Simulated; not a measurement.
# From the elastic tensor of KHgF₃ to moduli and sound speeds

Theory: DFT PBE, scalar-relativistic, plane waves, PAW. Plane waves to 420 eV; Γ-centred k mesh 6×6×6; fixed occupations. No spin polarisation.

Space group R-3 (No. 148), trigonal, a = 6.271 Å, c = 17.165 Å. K is surrounded by 6 F at 2.63–2.77 Å and 1 Hg at 3.62 Å; Hg is surrounded by 6 F at 2.31–2.40 Å and 1 K at 3.62 Å; F has 2 Hg at 2.31–2.40 Å and 2 K at 2.63–2.77 Å.

The structure comes from a generated guess, relaxed at this level; another structure or a mixture of phases may lie lower. Spin–orbit coupling is left out, which matters for heavy elements.

Relaxed-ion constants (GPa, on the Cartesian axes of the calculation):
```
55.2 39.4 25.0  0.4  2.3  0.0
39.4 55.2 25.0 -0.4 -2.3  0.0
25.0 25.0 36.5  0.0  0.0  0.0
 0.5 -0.5  0.0  9.3  0.0 -2.4
 2.4 -2.4  0.0  0.0  9.3  0.5
 0.0  0.0  0.0 -2.3  0.4  7.9
```

Density 5.057 g/cm³; 10 atoms in 194.85 Å³.

With S = C⁻¹: B_V = (C11+C22+C33+2(C12+C13+C23))/9, G_V = (C11+C22+C33−C12−C13−C23+3(C44+C55+C66))/15, 1/B_R = S11+S22+S33+2(S12+S13+S23), 15/G_R = 4(S11+S22+S33−S12−S13−S23)+3(S44+S55+S66); Hill is their mean. Then v_l = √((B+4G/3)/ρ), v_t = √(G/ρ), v_m = [(2/v_t³+1/v_l³)/3]^(−1/3) and Θ = (ħ/k_B)·v_m·(6π²n/V)^(1/3) for n atoms in the volume V; E = 9BG/(3B+G), ν = (3B−2G)/(2(3B+G)) and A^U = 5G_V/G_R + B_V/B_R − 6.

```json
{"Bulk modulus, Voigt / Reuss / Hill": "36.2 / 32.6 / 34.4 GPa", "Shear modulus, Voigt / Reuss / Hill": "9.1 / 8.3 / 8.7 GPa", "Young's modulus": "24 GPa", "Poisson ratio": "0.383", "Pugh ratio B/G": "3.95 (over 1.75, the rule of thumb for ductile)", "Universal anisotropy index": "0.64", "Longitudinal and transverse sound speeds": "3016 and 1312 m/s", "Debye temperature from the mean sound speed": "164 K"}
```

Run time: the PBE elastic-constant run behind this (10 atoms in its input) took 18 min on one thread of Intel Xeon 6975P-C (Granite Rapids), with a peak memory of 1.2 GiB. Launch command: `dft run input.yaml --threads 1 --pin off --max-ram 2560MiB --backend cpu --events-out ev --progress --plain --runs-dir out`. The host was shared, so the time is rough. The program was a development build.
